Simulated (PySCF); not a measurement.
A molecule has these computed properties:

- dipole moment (r2SCAN/def2-TZVPD, PySCF; gas phase, geometry B3LYP-D3(BJ)/def2-SVP): 2.33 D
- dipole moment (CAM-B3LYP/def2-TZVPD, PySCF; gas phase, geometry B3LYP-D3(BJ)/def2-SVP): 2.59 D
- mean static polarisability (r2SCAN/def2-TZVPD, PySCF; gas phase, geometry B3LYP-D3(BJ)/def2-SVP): 41.1 bohr³
- mean static polarisability (PBE/def2-TZVPD, PySCF; gas phase, geometry B3LYP-D3(BJ)/def2-SVP): 43.1 bohr³
- dipole moment (PBE/def2-TZVPD, PySCF; gas phase, geometry B3LYP-D3(BJ)/def2-SVP): 2.28 D
- mean static polarisability (CAM-B3LYP/def2-TZVPD, PySCF; gas phase, geometry B3LYP-D3(BJ)/def2-SVP): 40.0 bohr³

Question: To which candidate do these values belong?
A) Cl2Te (SMILES Cl[Te]Cl)
B) CdTe (SMILES [Cd]=[Te])
C) F3Te (SMILES F[Te](F)F, multiplicity 2)
D) H2Te cation (SMILES [TeH2], charge +1, multiplicity 2)

Answer: C, F3Te (SMILES F[Te](F)F, multiplicity 2). The others differ: H2Te cation (SMILES [TeH2], charge +1, multiplicity 2) has mean static polarisability 29.0 bohr³ (PBE/def2-TZVPD, PySCF; gas phase, geometry PBE0-D3(BJ)/def2-TZVPD) and mean static polarisability 28.5 bohr³ (r2SCAN/def2-TZVPD, PySCF; gas phase, geometry B3LYP-D3(BJ)/def2-TZVPD); Cl2Te (SMILES Cl[Te]Cl) has mean static polarisability 70.2 bohr³ (r2SCAN/def2-TZVPD, PySCF; gas phase, geometry PBE-D3(BJ)/def2-TZVP) and dipole moment 1.86 D (r2SCAN/def2-TZVPD, PySCF; gas phase, geometry PBE-D3(BJ)/def2-TZVP); CdTe (SMILES [Cd]=[Te]) has mean static polarisability 95.5 bohr³ (PBE/def2-TZVPD, PySCF; gas phase, geometry PBE0-D3(BJ)/def2-TZVP) and dipole moment 4.56 D (PBE/def2-TZVPD, PySCF; gas phase, geometry PBE0-D3(BJ)/def2-TZVP).
